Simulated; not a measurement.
**How far is this AlH3 from the hull?**

The calculation used DFT PBE, scalar-relativistic, plane waves, PAW. All cells share a 420 eV cutoff and Γ-centred k meshes spaced at most about 0.3 Å⁻¹ (2π included). No spin polarisation.

Energies over the elements count from the elements' standard structures at the same level (H₂ as a molecule), with no fitted energy shifts.

These are static total energies at zero pressure. With hydrogen, zero-point motion can shift formation energies by some tens of meV/atom.

The competitors are the elements and 1 reference phase of this chemical system (from databases or known types: AlH3), relaxed at the same level; other known phases may be missing.

The candidate was reached from: 6-connected net, bridging atoms on its edges, bridges bent.

Space group P4_132 (No. 213). a = 5.530 Å, b = 5.530 Å, c = 5.530 Å, α = 90.00°, β = 90.00°, γ = 90.00°
```
atom  site  symmetry       x       y       z
  Al    4a       .32  0.8750  0.1250  0.6250
   H   12d       ..2  0.6250  0.2961  0.5461
```

Problem. Where does it stand against these competitors?

Solution. Not the lowest form: another structure of the same formula lies lower. Its formation energy is 0.056 eV/atom. The lowest competing phase at this composition is this:

```csv
phase,space group,source,share of atoms,ΔE_f (eV/atom)
AlH3,Fd-3m (No. 227),Materials Project,1.0000,-0.012
```

The candidate lies 68 meV/atom above this phase. The candidate matches no cell in the subsets of the Crystallography Open Database and the Materials Project at hand. Checks: imaginary modes at Γ (to 109i cm⁻¹). So it is a saddle point, neither stable nor metastable. Shaken at random and relaxed again it fell by 9 meV/atom, so it probably isn't a firm minimum. The Crystallography Open Database lists this formula in another space group (No. 58, 167).
